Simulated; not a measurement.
Y:
```
CELL_PARAMETERS angstrom
      1.81812     1.04969     8.76370
     -1.81812     1.04969     8.76370
      0.00000    -2.09938     8.76370
ATOMIC_POSITIONS crystal
  Y  0.00000 0.00000 0.00000
  Y  0.77755 0.77755 0.77755
  Y  0.22245 0.22245 0.22245
```
The run started spin-polarised and ended antiferromagnetic.

Relaxed with r²SCAN.

Problem. Map the valence electron density (e/Å³), cut off at 2 on the plane through (0.000, 0.000, 0.000) spanned by u = [1, -1, 0] and v = [1, 0, -1] in lattice vectors, from r²SCAN in a plane-wave PAW code.

Solution. x is the fraction of u, y of v (the angle between them is 60°; rows are the nearest grid lines); atoms in the plane: Y at (0.00, 0.00).
```
|@@@@*:       :*@@@@|
|@@@@%-.      .-%@@@|
|@@@@@=.       .=@@@|
|@@@@%=.        .=%@|
|*%@%*-.         .-*|
|:-==-:.          .:|
| .....             |
|                   |
|                   |
|                   |
|                   |
|                   |
|             ..... |
|:.          .:-==-:|
|*-.         .-*%@%*|
|@%=.        .=%@@@@|
|@@@=.       .=@@@@@|
|@@@%-.      .-%@@@@|
|@@@@*:       :*@@@@|
```
Scale: ten equal steps from 0.092 (start of ' ') to 2.00 (end of '@'), in the order ' .:-=+*#%@'; x runs from 0.000 to 1.00, y from 0.000 (bottom) to 1.00 (top).

The density is the valence pseudo-density with augmentation charge, so density and ELF within about 1 Å of a nucleus are not all-electron values.

Space group R-3m (9R (Sm type)). The first step of the workflow began from a Materials Project structure, measured or hypothetical; the Crystallography Open Database copy checked does not list it. It is not the phase usual at ambient conditions (space group No. 194). The r²SCAN relaxation kept the symmetry of its start, as lowered by the spin order; whether a distortion lowers the energy is not shown. The final state is antiferromagnetic, chosen from 2 collinear starts compared on coarse meshes (ties went to the first, and starts can fall back to one state), not a proven ground state. Other orbital occupations within this spin state were not tried.

Potentials: the later of the program's two PAW sets.
